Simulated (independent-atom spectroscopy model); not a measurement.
X-ray reflectivity of Sc / InP

Model calculation of the specular X-ray reflectivity by Parratt recursion with Névot-Croce roughness and Henke factors; no beam divergence or background; θ is the grazing angle of incidence, not 2θ. Photon energy 8047.8 eV; layers from the top.

```
layer  density (g/cm³)  thickness (nm)  roughness of its top (nm)
   Sc             2.76            3.48                       0.22
  InP             4.81       substrate                       0.56
```

| θ (°) | log₁₀ R |
| --- | --- |
| 0.1 | -0.03 |
| 0.15 | -0.04 |
| 0.2 | -0.07 |
| 0.25 | -0.12 |
| 0.3 | -0.40 |
| 0.35 | -1.17 |
| 0.4 | -1.69 |
| 0.45 | -2.13 |
| 0.5 | -2.55 |
| 0.55 | -2.96 |
| 0.6 | -3.38 |
| 0.65 | -3.73 |
| 0.7 | -3.86 |
| 0.75 | -3.81 |
| 0.8 | -3.72 |
| 0.85 | -3.65 |
| 0.9 | -3.62 |
| 0.95 | -3.60 |
| 1 | -3.61 |
| 1.05 | -3.63 |
| 1.1 | -3.67 |
| 1.15 | -3.72 |
| 1.2 | -3.78 |
| 1.25 | -3.85 |
| 1.3 | -3.93 |
| 1.35 | -4.02 |
| 1.4 | -4.12 |
| 1.45 | -4.22 |
| 1.5 | -4.33 |
| 1.55 | -4.45 |
| 1.6 | -4.58 |
| 1.65 | -4.71 |
| 1.7 | -4.84 |
| 1.75 | -4.96 |
| 1.8 | -5.07 |
| 1.85 | -5.16 |
| 1.9 | -5.22 |
| 1.95 | -5.26 |
| 2 | -5.28 |
| 2.05 | -5.29 |

The reflectivity stays below one half from 0.3° on. Away from its ends the grid shows 1 minimum deeper than 0.02 in log₁₀ R, and log₁₀ R is -5.3 at 2.05°.
